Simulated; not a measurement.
The cell is COD entry 1527406, as deposited and not checked against the literature; nothing was relaxed.

CmBi: DFT, PBE, all-electron LAPW, scalar-relativistic.

```yaml
crystal:
  lattice:
    - [0.0, 3.164, 3.164]
    - [3.164, 0.0, 3.164]
    - [3.164, 3.164, 0.0]
  atoms:
    - { symbol: Cm, position: [0.5, 0.5, 0.5], spin: 7.0 }
    - { symbol: Bi, position: [0.0, 0.0, 0.0] }
magnetization:
  spin_polarized: true
kpoints:
  mp_grid: { grid: [11, 11, 11] }
  band_path:
    path:
      - [0.0, 0.0, 0.0]
      - [0.5, 0.0, 0.5]
      - [0.625, 0.25, 0.625]
      - [0.375, 0.375, 0.75]
      - [0.0, 0.0, 0.0]
      - [0.5, 0.5, 0.5]
      - [0.5, 0.25, 0.75]
      - [0.5, 0.0, 0.5]
    npoints: 8
scf:
  occupations: { method: fermi_dirac, width: 0.05 }
hamiltonian:
  xc: pbe
  pseudopotentials: { kind: all_electron, lapw: { basis_error: 0.001 } }
output:
  forces: true
  stress: true
  eigenvalues: true
  populations: true
  dos: { projected: true, de: 0.2, e_range: [-14, 8] }
```

Output:

```
Cm: projections on atomic orbitals take those of the free atom 1s2 2s2 2p6 3s2 3p6 3d10 4s2 4p6 4d10 4f14 5s2 5p6 5d10 5f7 6s2 6p6 6d1 7s2, of charge +0.00 (hamiltonian.pseudopotentials.projection_atoms)
Bi: projections on atomic orbitals take those of the free atom 1s2 2s2 2p6 3s2 3p6 3d10 4s2 4p6 4d10 4f14 5s2 5p6 5d10 6s2 6p3, of charge +0.00 (hamiltonian.pseudopotentials.projection_atoms)
LAPW: plane waves up to 7.517 Å⁻¹, error target 1.0e-3 eV per atom; small_component_spin mean_spin; Bi in spheres of 1.529 Å, 37 of its electrons in bands, Dirac shells []; Cm in spheres of 1.635 Å, 34 of its electrons in bands, Dirac shells []
Engine: dft
Pseudopotentials: kind: all_electron
Pseudopotential: Cm, LAPW, valence charge 34, Koelling and Harmon's equation, gaussian nucleus
Pseudopotential: Bi, LAPW, valence charge 37, Koelling and Harmon's equation, gaussian nucleus
Functional definition: PBE
  parameter kappa = 0.804
  parameter beta = 0.06672455060314922
  exchange = pbe_x(kappa = kappa, mu = beta*pi^2/3)
  correlation = pbe_c(beta = beta)
Crystal: 2 atoms, lattice volume = 63.349 Å³
Basis set: ecut = 215.27034102353298 eV, 459 PW (Γ), exchange–correlation at level 2
Bands: 47, of which v1, the nominal top of the filled ones, is band 36 counted from 1 (35 counted from 0)
Symmetry: 48 space group operations
Space group: Fm-3m (ITA 225), of the structure as read, at distance tolerance 4.0e-5 Å
Magnetic group: BNS 225.116 (UNI 1618), of the structure as read, at distance tolerance 4.0e-5 Å
k-points: 56 of 1331
Non-local potential: Cm, projectors of the file, none
Non-local potential: Bi, projectors of the file, none
Initial density: superposition of atomic densities (chi_scale 0.1, normalization cell)
Starting moments: Σ|m| = 7 μB on 1 of 2 sites
Initial wavefunctions: plane waves of lowest kinetic energy (no species holds an atomic orbital)
Functional: x = pbe(κ = 0.804, μ = 0.2195149727645171), c = pbe(β = 0.06672455060314922)
iter 1 solved again at ethr=4.89e-4 eV; its pass at ethr=1.00e-1 eV (dr2=3.47e-1 eV) is discarded
SCF iter   1: F=—  HF=-1434690.395863 eV  |F-HF|=—  |Δ(HF+E_count)|=         —  Δρ=9.16e-3 (↑7.23e-3 ↓9.16e-3)  dr2=3.47e-1  dr2_m=9.71e-4  M=6.986 μB ∫|m|=7.103 μB  β_m=0.30  ethr=4.89e-4  ⟨swp⟩=2.3  Hψ=32194  notcnv=0
Mixer restart at iter 1: flushing history
preconditioner: auto → Kerker (q_TF=auto, 2.781 Å⁻¹)  [metal: Δε(μ)=0.094 eV  Ē_g=16.914 eV  σ=0.050 eV  W_gap=0.40  n_scr=14 (ndim 8)  ℏωp=26.0 eV  f_vac=0.033  D(μ)=0.20/eV (n_scr^D=0)]
spin=Collinear: Kerker preconditioning applied to the charge; magnetization (m = ρ↑ − ρ↓) channel mixes plain (no charge-response kernel on spin).
SCF iter   2: F=—  HF=-1434690.405969 eV  |F-HF|=—  |Δ(HF+E_count)|=   1.01e-2  Δρ=7.96e-3 (↑6.41e-3 ↓7.96e-3)  dr2=2.86e-1  dr2_m=5.74e-4  M=6.987 μB ∫|m|=7.112 μB  β_m=0.65  ethr=4.89e-4  ⟨swp⟩=2.0  Hψ=15549  notcnv=0
iter 3 solved again at ethr=2.55e-5 eV; its pass at ethr=4.03e-4 eV (dr2=1.81e-2 eV) is discarded
SCF iter   3: F=—  HF=-1434690.411322 eV  |F-HF|=—  |Δ(HF+E_count)|=         —  Δρ=1.84e-3 (↑1.73e-3 ↓1.84e-3)  dr2=1.81e-2  dr2_m=1.04e-5  M=6.985 μB ∫|m|=7.138 μB  β_m=0.65  ethr=2.55e-5  ⟨swp⟩=2.0  Hψ=25818  notcnv=0
Mixer restart at iter 3: flushing history
SCF iter   4: F=—  HF=-1434690.422953 eV  |F-HF|=—  |Δ(HF+E_count)|=   1.16e-2  Δρ=1.73e-3 (↑1.73e-3 ↓1.66e-3)  dr2=2.05e-2  dr2_m=1.69e-5  M=6.985 μB ∫|m|=7.135 μB  β_m=0.63  ethr=2.55e-5  ⟨swp⟩=2.0  Hψ=15332  notcnv=0
SCF iter   5: F=—  HF=-1434690.419220 eV  |F-HF|=—  |Δ(HF+E_count)|=         —  Δρ=1.13e-3 (↑1.13e-3 ↓1.12e-3)  dr2=8.35e-3  dr2_m=5.11e-6  M=6.985 μB ∫|m|=7.134 μB  β_m=0.76  ethr=2.55e-5  ⟨swp⟩=2.0  Hψ=15309  notcnv=0
the basis was enlarged: its passes take 500.3 KiB over the memory plan, 2 of 2 planned eigensolver slots
SCF iter   6: F=—  HF=-1434690.423869 eV  |F-HF|=—  |Δ(HF+E_count)|=   4.65e-3  Δρ=7.03e-4 (↑7.03e-4 ↓6.66e-4)  dr2=3.32e-3  dr2_m=2.65e-6  M=6.985 μB ∫|m|=7.132 μB  β_m=0.62  ethr=1.18e-5  ⟨swp⟩=2.0  Hψ=14995  notcnv=0
SCF iter   7: F=—  HF=-1434690.424020 eV  |F-HF|=—  |Δ(HF+E_count)|=   1.51e-4  Δρ=3.62e-4 (↑3.62e-4 ↓3.33e-4)  dr2=8.73e-4  dr2_m=4.63e-7  M=6.986 μB ∫|m|=7.130 μB  β_m=0.68  ethr=4.68e-6  ⟨swp⟩=2.1  Hψ=15338  notcnv=0
SCF iter   8: F=—  HF=-1434690.424258 eV  |F-HF|=—  |Δ(HF+E_count)|=   2.38e-4  Δρ=7.70e-5 (↑7.70e-5 ↓7.54e-5)  dr2=3.20e-5  dr2_m=2.53e-8  M=6.986 μB ∫|m|=7.128 μB  β_m=0.84  ethr=1.23e-6  ⟨swp⟩=2.1  Hψ=15349  notcnv=0
SCF iter   9: F=—  HF=-1434690.424280 eV  |F-HF|=—  |Δ(HF+E_count)|=   2.21e-5  Δρ=1.86e-5 (↑1.86e-5 ↓1.58e-5)  dr2=7.56e-7  dr2_m=3.15e-8  M=6.986 μB ∫|m|=7.128 μB  β_m=0.92  ethr=4.51e-8  ⟨swp⟩=2.5  Hψ=15457  notcnv=0
SCF iter  10: F=—  HF=-1434690.424282 eV  |F-HF|=—  |Δ(HF+E_count)|=   2.14e-6  Δρ=5.43e-6 (↑3.78e-6 ↓5.43e-6)  dr2=1.06e-7  dr2_m=1.11e-9  M=6.986 μB ∫|m|=7.129 μB  β_m=0.85  ethr=1.06e-9  ⟨swp⟩=3.0  Hψ=16010  notcnv=0
SCF iter  11: F=—  HF=-1434690.424282 eV  |F-HF|=—  |Δ(HF+E_count)|=   4.89e-8  Δρ=2.18e-6 (↑1.73e-6 ↓2.18e-6)  dr2=7.44e-9  dr2_m=2.25e-10  M=6.986 μB ∫|m|=7.129 μB  β_m=0.93  ethr=1.50e-10  ⟨swp⟩=2.0  Hψ=15342  notcnv=0
SCF iter  12: F=-1434690.424282 eV  HF=-1434690.424282 eV  |F-HF|=2.33e-10  |Δ(HF+E_count)|=   1.07e-8  Δρ=5.01e-7 (↑4.74e-7 ↓5.01e-7)  dr2=3.77e-10  dr2_m=1.25e-11  M=6.986 μB ∫|m|=7.129 μB  ethr=1.05e-11  ⟨swp⟩=3.0  Hψ=15920  notcnv=0
SCF 1 converged in 12 iterations: F = -1434690.424282 eV  dr2 = 3.77e-10
NSCF: frozen V_eff on 57 k-points
SCF converged after 12 iterations
Magnetization: 6.9860 μB (38.9930 up, 32.0070 down)
Absolute magnetization: 7.1287 μB (∫|ρ↑−ρ↓|)
Spin contamination: 0.0359 ħ² per cell (⟨S²⟩ above its minimum at these occupations)
Per-site moments (μB) at R_I (Å): [(6.8985122734708, 1.635191497095873), (-0.06461071445221478, 1.528808455756853)]
Free energy (F): -1434690.424282 eV
Harris-Foulkes:  -1434690.424282 eV  (|F-HF|=2.33e-10)
Internal energy: -1434690.421746 eV  (E = F + TS)
E sigma→0 (E₀):  -1434690.423014 eV
Entropy (-TS):   -0.002536 eV (-1.268 meV/atom)
Fermi energy:    17.198333 eV
--- Per-component energies (eV) ---
  E_band       = -4788.891420
  E_kinetic    = 1723672.709205
  E_xc         = -24814.173649
  E_electrostatic = -3133548.957302  (all electrons and nuclei)
  E_smearing   = -0.002536  (= −TS)
  E_closure    = 0.000000  (closes the sum)
  E_atoms      = -1434673.468463  (free atoms, spherical and without spin; not in F)
  Σ components = -1434690.424282   (vs F -1434690.424282, Δ=0.00e0)
  Basis errors (estimates in eV, not in F): energy 3.5e-4 per atom: plane waves 3.1e-4 (1.7e-4 summed), levels above the bands 1.4e-77, relativity 6.3e-8, radial functions 4.4e-5, core shells 1.0e-7; eigenvalues (radial functions only) 1.5e-6; not estimated: angular momenta, meshes, grids; target (lapw.basis_error) 1.0e-3; muffin-tin radii Bi 1.529 Å, Cm 1.635 Å
--- Forces (eV/Å), atoms counted from 1 ---
  atom   1  Cm    -0.00000000     0.00000000     0.00000000
  atom   2  Bi     0.00000000    -0.00000000    -0.00000000
  max |Σ_I F_I| component: 4.06e-30 eV/Å
--- Stress (GPa, compression-positive) ---
        3.420685       0.000000      -0.000000
        0.000000       3.420685       0.000000
       -0.000000       0.000000       3.420685
  P = ⅓ Tr σ = 3.4207 GPa (34.207 kbar)
--- Band table (eV; the first three rows and the last of 112) ---
  k-point 0 ↑: bands = ["-225.5791", "-225.5791", "-225.5791", "-135.1574", "-130.2670", "-130.2670", "-130.2670", "-130.2655", "-130.2655", "-130.2655", "-130.2637", "-99.7685", "-99.7685", "-99.7685", "-99.7329", "-99.7329", "-73.4089", "-73.4089", "-73.4089", "-34.8891", "-4.8593", "-4.8593", "-4.8226", "-4.8226", "-4.8226", "-4.7974", "-4.7974", "-4.7974", "5.8123", "13.7600", "13.7600", "13.7600", "13.9233", "14.0545", "14.0545", "14.0545", "18.0672", "18.0672", "18.0672", "18.5570", "18.5570", "18.5570", "19.0242", "19.0242", "19.0366", "23.4212", "28.9983"]
  k-point 1 ↑: bands = ["-225.5791", "-225.5791", "-225.5791", "-135.1574", "-130.2670", "-130.2670", "-130.2670", "-130.2655", "-130.2655", "-130.2655", "-130.2637", "-99.7685", "-99.7685", "-99.7685", "-99.7329", "-99.7329", "-73.4089", "-73.4089", "-73.4089", "-34.8890", "-4.9701", "-4.9701", "-4.8644", "-4.7984", "-4.7984", "-4.7689", "-4.7082", "-4.7082", "5.9015", "13.7349", "13.7710", "13.7710", "13.9286", "14.0460", "14.0460", "14.0550", "17.0395", "17.5794", "17.5794", "18.3326", "18.3326", "18.3822", "19.9780", "19.9780", "20.3533", "23.7096", "27.7984"]
  k-point 2 ↑: bands = ["-225.5791", "-225.5791", "-225.5791", "-135.1574", "-130.2670", "-130.2670", "-130.2670", "-130.2655", "-130.2655", "-130.2655", "-130.2637", "-99.7685", "-99.7685", "-99.7685", "-99.7329", "-99.7329", "-73.4089", "-73.4089", "-73.4089", "-34.8885", "-5.0859", "-5.0859", "-4.9264", "-4.7957", "-4.7957", "-4.7419", "-4.5876", "-4.5876", "6.1530", "13.6474", "13.8050", "13.8050", "13.9431", "14.0245", "14.0245", "14.0563", "15.7190", "16.7202", "16.7202", "18.4659", "18.6068", "18.6068", "21.2601", "21.2601", "21.9209", "24.4003", "26.2767"]
  k-point 55 ↓: bands = ["-222.3050", "-222.3050", "-222.3050", "-135.1587", "-130.2690", "-130.2690", "-130.2690", "-130.2673", "-130.2673", "-130.2673", "-130.2653", "-95.8068", "-95.8068", "-95.8068", "-95.8018", "-95.8018", "-73.4099", "-73.4099", "-73.4099", "-31.1366", "-4.9121", "-4.8707", "-4.8101", "-4.8069", "-4.7948", "-2.2173", "-2.2095", "-2.1021", "6.9775", "14.6136", "15.2446", "15.4726", "17.6733", "17.7080", "17.7984", "17.8122", "17.8932", "17.9337", "18.0597", "20.0347", "20.8536", "20.9971", "22.3469", "22.6733", "25.1949", "26.6701", "26.8459"]
--- Löwdin populations: 2 sites ---
  site symbol       q [e]    m [muB]
     0     Cm     95.7951     7.1116
     1     Bi     83.1748    -0.1314
  spilling = 0.000168 (of n_electrons = 179.000000)
```

populations.tsv:

```
# site	symbol	l	j	q_up	q_dn
# orbitals = lowdin
# n_electrons = 179.000000
# spilling = 0.000168
# projection_atom_Cm: 1s2 2s2 2p6 3s2 3p6 3d10 4s2 4p6 4d10 4f14 5s2 5p6 5d10 5f7 6s2 6p6 6d1 7s2
# projection_atom_Bi: 1s2 2s2 2p6 3s2 3p6 3d10 4s2 4p6 4d10 4f14 5s2 5p6 5d10 6s2 6p3
0	Cm	0_1S	-	1.000000	1.000000
0	Cm	0_2S	-	0.999999	0.999999
0	Cm	0_3S	-	0.999985	0.999986
0	Cm	0_4S	-	0.999876	0.999880
0	Cm	0_5S	-	0.998926	0.999012
0	Cm	0_6S	-	0.985170	0.987762
0	Cm	0_7S	-	0.259868	0.235287
0	Cm	1_2P	-	3.000000	3.000000
0	Cm	1_3P	-	3.000000	3.000000
0	Cm	1_4P	-	2.999998	2.999998
0	Cm	1_5P	-	2.999900	2.999893
0	Cm	1_6P	-	2.990449	2.985782
0	Cm	2_3D	-	5.000000	5.000000
0	Cm	2_4D	-	5.000000	5.000000
0	Cm	2_5D	-	4.999907	4.999890
0	Cm	2_6D	-	1.245303	0.917592
0	Cm	3_4F	-	6.999999	6.999998
0	Cm	3_5F	-	6.973977	0.216649
1	Bi	0_1S	-	1.000000	1.000000
1	Bi	0_2S	-	0.999993	0.999992
1	Bi	0_3S	-	0.999908	0.999906
1	Bi	0_4S	-	0.999153	0.999132
1	Bi	0_5S	-	0.990874	0.990650
1	Bi	0_6S	-	0.787975	0.793769
1	Bi	1_2P	-	3.000000	3.000000
1	Bi	1_3P	-	2.999999	2.999999
1	Bi	1_4P	-	2.999940	2.999936
1	Bi	1_5P	-	2.995760	2.995486
1	Bi	1_6P	-	1.757864	1.886103
1	Bi	2_3D	-	5.000000	5.000000
1	Bi	2_4D	-	4.999997	4.999996
1	Bi	2_5D	-	4.990244	4.988110
1	Bi	3_4F	-	6.999999	6.999999
```

Where the f shell is localised, expect the real compound to differ from this run without U.

Runs of this kind can end on a higher state of the open shell or of the magnetic order, so this needn't be the ground state of the method.

The run behind this (2 atoms in its input) took 1.8 min of wall time on one thread (processor not recorded). The program was a development build.
